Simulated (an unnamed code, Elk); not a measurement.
Core holes on Zr in MgZr₂

```
Mg Zr
1.0
     1.61652    0.93330    7.77651
    -1.61652    0.93330    7.77651
     0.00000   -1.86660    7.77651
Mg Zr
1 2
Direct
  0.00000 0.00000 0.00000
  0.21943 0.21943 0.21943
  0.78057 0.78057 0.78057
```

The cell is Materials Project entry mp-1061732, used as a structure alone.

Computed with Elk 11.2.3 (with local patches); functional PBEsol, scalar-relativistic. Settings: a Γ-centred 9×9×9 k mesh, Fermi–Dirac smearing of 0.082 eV, R·Kmax = 7, lmax = 8, sphere radii Mg 2.34, Zr 2.77 bohr, no spin polarisation. Methods: all-electron APW+lo with Dirac cores.

Elk's basis wasn't converged run by run.

Part or all of an electron is taken from a core state of atom 2 (Zr) and put into the lowest empty bands, so the cell stays neutral. The hole repeats at 3.2 Å and is shared by both spins, which makes its energy higher than that of a spin-polarised hole, most of all for deep s shells.

```csv
hole,ground-state level below the Fermi level (eV),ΔE per electron (eV),level below the new Fermi level (eV),valence charge drawn into the sphere (e)
0.50 in 3d5/2,167.81,172.73,177.61,0.520
0.75 in 3d5/2,167.81,175.16,182.42,?
1.00 in 3d5/2,167.81,177.57,187.15,1.073
1.00 in 3d3/2,170.31,180.17,189.86,1.074
```

**Question.** Fill in "valence charge drawn into the sphere (e)" for the row "0.75 in 3d5/2".

**Answer.** 0.793.

**Question.** Which two entries should agree by Slater's transition-state argument, and do they?

**Answer.** The level at half a hole and the energy of the whole hole: 177.61 against 177.57 eV, a difference of 0.04 eV. The whole hole costs 9.8 eV more than the depth of the ground-state level.

**Question.** What spin–orbit splitting do the two whole holes give?

**Answer.** 2.60 eV, against 2.50 eV between the ground-state levels.

**Question.** What does the unnamed code give on PAW files with a hole dataset, in the same cell and mesh (cutoff 420 eV, files made under PBE, valence without spin)?

**Answer.** 3d 178.02 eV. For p, d and f shells these are weighted means of the spin–orbit lines, which lie above the line of higher j. 

**Question.** Replace the atom by Nb (the equivalent core). How alike is the screening?

**Answer.** The sphere gains 1.059 e over the ground state, against 1.073 e of valence charge with the whole hole.

Wall times with 3 atoms in the input: unnamed code, 28 s, on one thread of Intel Xeon Platinum 8259CL (Skylake/Cascade Lake). Time covers all that its run computed. The hosts were shared, and the unnamed code was a development build.
